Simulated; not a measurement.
LiTaO₃:
```
LiTaO3
1.0
    2.56994     1.48375     4.59038
   -2.56994     1.48375     4.59038
    0.00000    -2.96751     4.59038
Li Ta O
2 2 6
Direct
  0.70523   0.70523   0.70523
  0.20523   0.20523   0.20523
  0.98836   0.98836   0.98836
  0.48836   0.48836   0.48836
  0.62304   0.87046   0.26262
  0.87046   0.26262   0.62304
  0.26262   0.62304   0.87046
  0.76262   0.37046   0.12304
  0.37046   0.12304   0.76262
  0.12304   0.76262   0.37046
```

Relaxed with PBEsol. Special points in fractions of this cell's reciprocal vectors: Γ (0.000, 0.000, 0.000); T (0.500, 0.500, 0.500); H2 (0.764, 0.236, 0.500); H0 (0.500, -0.236, 0.236); L (0.500, 0.000, 0.000); S0 (0.368, -0.368, 0.000); S2 (0.632, 0.000, 0.368); F (0.500, 0.000, 0.500).

### Question
List the band energies nearest the valence-band maximum at these points for plane-wave PAW PBEsol with spin–orbit coupling.

### Answer
In eV from the valence-band maximum; about four levels below and three above (degenerate sets whole), none deeper than 8.9 eV; points with the same levels are listed once.

```
k                     below                above
--  -----------------------  -------------------
Γ   -0.06 -0.06 -0.03 -0.03  3.68 3.68 3.78 3.78
T   -0.30 -0.30 -0.30 -0.30  5.12 5.12 5.12 5.12
H2  -0.35 -0.35 -0.31 -0.31  4.23 4.23 4.44 4.44
L   -0.27 -0.27 -0.25 -0.25  4.52 4.52 4.62 4.62
S0  -0.47 -0.43 -0.18 -0.16       3.87 4.04 4.47
F   -0.43 -0.43 -0.29 -0.29  3.80 3.80 4.49 4.49
```

Space group R3c. Symmetry was held in the PBEsol relaxation. The run is not spin-polarised.

Potentials: the later of the program's two PAW sets.
